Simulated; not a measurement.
SiO$_{2}$ (Fd-3m), relaxed and computed with several functionals (plane waves, PAW). Much of their spread follows the volume that each gives.

| functional | V (Å³/atom) | B₀ by P(V) fit (GPa) |
|---|---|---|
| LDA | 16.74 | 156 |
| PBEsol | 17.09 | ? |
| PBE | 17.30 | 145 |
| r²SCAN | 16.89 | 157 |

Q: Fit a straight line to ln B₀ against ln V and predict the withheld value.

A: Least squares on the 3 shown rows: ln B₀ = -2.45 × ln V + (11.965), with a scatter of 1 %. For PBEsol this gives 150. The run itself gave 149, within the scatter.

Not the usual ambient phase: SiO2, Fd-3m (Si on 8a, O on 16c). Unstable at this level: SiO2, Fd-3m (Si on 8a, O on 16c) with LDA; SiO2, Fd-3m (Si on 8a, O on 16c) with PBEsol; SiO2, Fd-3m (Si on 8a, O on 16c) with PBE; SiO2, Fd-3m (Si on 8a, O on 16c) with r²SCAN. All cells were relaxed under the symmetry of their starts (and spin orders); stability against distortions was not tested throughout.

Potentials: the later of the program's two PAW sets.

The program is a plane-wave DFT code.
